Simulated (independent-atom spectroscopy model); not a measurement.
## X-ray reflectivity of HfO₂ / GaP / Al₂O₃

Model calculation of the specular X-ray reflectivity by Parratt recursion with Névot-Croce roughness and Henke factors; no beam divergence or background; θ is the grazing angle of incidence, not 2θ. Photon energy 8047.8 eV; layers from the top.

| layer | density (g/cm³) | thickness (nm) | roughness of its top (nm) |
| --- | --- | --- | --- |
| HfO₂ | 8.83 | 5.48 | 0.44 |
| GaP | 3.73 | 15 | 0.62 |
| Al₂O₃ | 3.95 | substrate | 0.5 |

```csv
θ (°),log₁₀ R
0.1,-0.02
0.15,-0.03
0.2,-0.04
0.25,-0.06
0.3,-0.33
0.35,-0.44
0.4,-0.69
0.45,-0.87
0.5,-1.02
0.55,-1.24
0.6,-1.53
0.65,-1.78
0.7,-2.00
0.75,-2.31
0.8,-2.78
0.85,-3.11
0.9,-3.15
0.95,-3.25
1,-3.25
1.05,-3.09
1.1,-3.01
1.15,-3.07
1.2,-3.17
1.25,-3.22
1.3,-3.26
1.35,-3.39
1.4,-3.60
1.45,-3.82
1.5,-3.94
1.55,-4.10
1.6,-4.38
1.65,-4.59
1.7,-4.51
1.75,-4.46
1.8,-4.52
1.85,-4.54
1.9,-4.48
1.95,-4.46
2,-4.55
2.05,-4.68
2.1,-4.75
2.15,-4.80
2.2,-4.93
2.25,-5.13
2.3,-5.30
2.35,-5.37
2.4,-5.45
2.45,-5.61
2.5,-5.71
2.55,-5.67
```

The reflectivity stays below one half from 0.3° on. Away from its ends the grid shows 4 minima deeper than 0.02 in log₁₀ R, and log₁₀ R is -5.7 at 2.55°.
